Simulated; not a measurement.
Values for one crystal, relaxed and computed with DFT-r²SCAN with PAW potentials; other levels are named.

- Volume per atom: 13.95 Å³
- Electronic character: metallic (no gap)
- Highest zone-centre frequency: 222 cm^-1
- Bulk modulus (Birch–Murnaghan fit): 3300 kbar
- Gap with spin–orbit coupling: none (metallic)
- Formation energy from the elements (no fitted shifts): -0.023 eV/atom
- Density of states at the Fermi level: 1.1 states/eV per atom (mean over ±0.08 eV)

Problem. Which of these materials gives this?
A) TiAu, P4/nmm (Ti on 2c, Au on 2c)
B) YIr2, cubic Laves (MgCu2 type)
C) YAu2, MoSi2 or CaC2 type
D) IrRh, R-3m (Ir on 3a, Rh on 3b)

Solution. D, IrRh, R-3m (Ir on 3a, Rh on 3b)

The first step of the workflow began from a Materials Project structure, measured or hypothetical; the Crystallography Open Database copy checked does not list it. With Ir and Rh taken as one species the cell has the higher symmetry Fm-3m, so it may be an ordered model of a mixed-site phase. Whether it is the stable phase at ambient conditions was not checked. Symmetry was held in the r²SCAN relaxation; of distortions, only those at the zone centre were tested. The run is not spin-polarised. As this level gives no gap, phonon frequencies hold no LO–TO term and depend on the k-mesh and smearing (Fermi–Dirac, 0.1 eV here). The references are the lowest solids computed at this level, not always the standard phases. Scalar-relativistic: spin–orbit coupling is off unless named, which matters more the heavier the elements.

Potentials: the later of the program's two PAW sets.
